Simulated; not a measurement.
A: Mo2N (anti-anatase), a = b = 4.255 Å, c = 7.925 Å, α = β = γ = 90.00°
B: VSi₂ (CrSi2 type, space group P6_222), a = b = 4.531 Å, c = 6.325 Å, α = β = 90.00°, γ = 120.00°
C: SiO$_{2}$ (β-quartz, the high-temperature form, space group P6_222), a = 5.0594 Å, b = 5.0594 Å, c = 5.5408 Å, α = 90.00°, β = 90.00°, γ = 120.00°
D: CoPdO₂ (delafossite type, space group R-3m), a = b = 2.826 Å, c = 17.754 Å, α = β = 90.00°, γ = 120.00°
E: Ca(CdAs)2 (space group P-3m1), a = b = 4.4079 Å, c = 7.1973 Å, α = β = 90.00°, γ = 120.00°

Scan: energy against volume (even scaling of the relaxed cell, symmetry kept). All come from one method, each on a k mesh of its own. All were relaxed with their symmetry unable to fall, so the tetrahedra of β-quartz can't tilt towards α-quartz, and its modulus isn't that of ordinary quartz. CoPdO2 is run without spin polarisation and with no Hubbard U. CoPdO2, usually written PdCoO2, is a known metallic delafossite. Mo2N is run without spin polarisation. Relaxed VSi2 ends with no sizeable moment though spin was allowed.

Q: Put the candidates in order of bulk modulus at fixed cell shape (fitted), highest first, for r2SCAN (plane waves to 500 eV, PAW, scalar-relativistic).

A: A (315 GPa), D (235 GPa), B (188 GPa), C (146 GPa), E (55.9 GPa)

(A scan under strain: stresses follow from slopes of the energy per volume, elastic moduli from its curvatures.)
